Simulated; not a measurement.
LaGe₂Ru₂:
```
CELL_PARAMETERS angstrom
     -2.16261     2.16261     5.09643
      2.16261    -2.16261     5.09643
      2.16261     2.16261    -5.09643
ATOMIC_POSITIONS crystal
  La 0.00000 0.00000 0.00000
  Ge 0.63578 0.63578 0.00000
  Ge 0.36422 0.36422 0.00000
  Ru 0.25000 0.75000 0.50000
  Ru 0.75000 0.25000 0.50000
```

Relaxed with PBE.

Question: Tabulate the valence density and the electron localisation function along the shortest Ge–Ru contact (2.46 Å), DFT-PBE with PAW potentials.

Answer: 

| distance from Ge (Å) | density (e/Å³) | ELF |
|---|---|---|
| 0.25 | 28.22 | 0.01 |
| 0.37 | 12.65 | 0.03 |
| 0.49 | 4.85 | 0.10 |
| 0.61 | 1.97 | 0.23 |
| 0.74 | 1.03 | 0.34 |
| 0.86 | 0.68 | 0.40 |
| 0.98 | 0.54 | 0.42 |
| 1.11 | 0.50 | 0.42 |
| 1.23 | 0.51 | 0.37 |
| 1.35 | 0.61 | 0.32 |
| 1.47 | 0.85 | 0.34 |
| 1.60 | 1.48 | 0.46 |
| 1.72 | 2.74 | 0.59 |
| 1.84 | 4.62 | 0.67 |
| 1.96 | 6.73 | 0.68 |
| 2.09 | 8.53 | 0.60 |
| 2.21 | 9.61 | 0.42 |

The density is the valence pseudo-density with augmentation charge, so density and ELF within about 1 Å of a nucleus are not all-electron values.

Space group I4/mmm. The workflow started from a Materials Project entry (that database holds measured and hypothetical structures alike); the Crystallography Open Database copy checked does not list it. Its standing as an ambient phase is unchecked. The PBE relaxation kept the symmetry of its start; of distortions, only those at the zone centre were tested. No spin polarisation was allowed. Scalar-relativistic: spin–orbit coupling is off unless named, which matters more the heavier the elements.

Potentials: the later of the program's two PAW sets.
